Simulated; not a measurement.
Here is the system:

Sb (A7 type, space group R-3m)

```yaml
crystal:
  lattice:
    - [2.13432, 1.23225, 3.57233]
    - [-2.13432, 1.23225, 3.57233]
    - [0.00000, -2.46450, 3.57233]
  atoms:
    - { symbol: Sb, position: [0.23892, 0.23892, 0.23892] }
    - { symbol: Sb, position: [0.76108, 0.76108, 0.76108] }
```

Scan: atom 2 (Sb, nearest neighbour Sb at 2.911 Å; its periodic images, 4.3 Å or more away, move with it) is displaced along Cartesian [110], direction (0.707, 0.707, 0.000) in Cartesian axes, by s. The other atoms stay.

Level of theory: PBEsol-D3(BJ) (plane waves to 420 eV, PAW, scalar-relativistic). k mesh 11×11×11 (Γ-centred), Fermi-Dirac smearing 0.05 eV. E stands for the smeared free energy. With partly filled bands, energies and forces of such displacements shift with the k mesh and the smearing. Sb was relaxed with its symmetry unable to fall. Spin-orbit coupling is left out, though Sb is heavy. The PAW data are the program's earlier set. The zero of ΔE is the undisplaced structure.

The scan covers s from -0.580 to 0.580 Å in 11 points.

Question: Is this a single well or a double well?

Answer: A single well with its minimum at or next to zero displacement.

Question: Is the energy the same for displacements of ±0.580 Å, and if not, which side lies higher?

Answer: Not even: the negative side lies higher at ±0.580 Å. With its periodic images moving along, the atom's site symmetry in this cell is 3m.

Question: What force acts on the atom along the line at s = -0.580 Å?

Answer: 3.60 eV/Å.

Question: What is the energy change at s = 0.580 Å?

Answer: 474 meV/cell.

(For displaced atoms, the force is minus the slope of the energy, and its curvature is a force constant, which sets phonon frequencies.)
